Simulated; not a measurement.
SrN:
```xyz
2
Lattice="0.0000 2.8352 2.8352 2.8352 0.0000 2.8352 2.8352 2.8352 0.0000" Properties=species:S:1:pos:R:3 pbc="T T T"
Sr     0.0000     0.0000     0.0000
N      4.2527     4.2527     4.2527
```

Relaxed with PBEsol. Special points in fractions of this cell's reciprocal vectors: Γ (0.000, 0.000, 0.000); X (0.500, 0.000, 0.500); U (0.625, 0.250, 0.625); K (0.375, 0.375, 0.750); L (0.500, 0.500, 0.500); W (0.500, 0.250, 0.750).

Problem. List the band energies nearest the Fermi level at these points for the unnamed program at the PBEsol level (PAW).

Solution. In eV from the Fermi level; about four levels below and three above (degenerate sets whole), none deeper than 8.9 eV; … stands for higher levels left out; points with the same levels are listed once.

| k | below | above |
|---|---|---|
| Γ | -0.65 -0.65 -0.65 | 2.50 … |
| X | -1.47 | 0.32 0.32 3.88 |
| U | -1.02 | 0.02 0.13 3.90 |
| L | -0.69 -0.30 -0.30 | 5.11 6.70 … |
| W | -0.65 -0.50 | 0.33 3.86 5.42 |

Space group F-43m (zinc blende). The start of the workflow was typed in or built on a structure type; neither database checked (COD, Materials Project) lists it. Its standing as an ambient phase is unchecked. The PBEsol relaxation kept the symmetry of its start. The computed C11 (50.2 GPa) lies just below C12 (51.6 GPa), too close to tell whether the phase is mechanically stable, since shear constants of metals depend on mesh and smearing. With an odd number of electrons in the cell and no spin polarisation, the count alone makes it a metal. Spin polarisation was not tried: with holes in the N 2p bands, a ferromagnetic state may lie lower and would split these levels. Spin–orbit coupling is left out wherever it is not named.

Potentials: the earlier of the program's two PAW sets. The files were generated under PBE; for other functionals the program regenerates the frozen cores, and for LDA and PBEsol the local potential too.
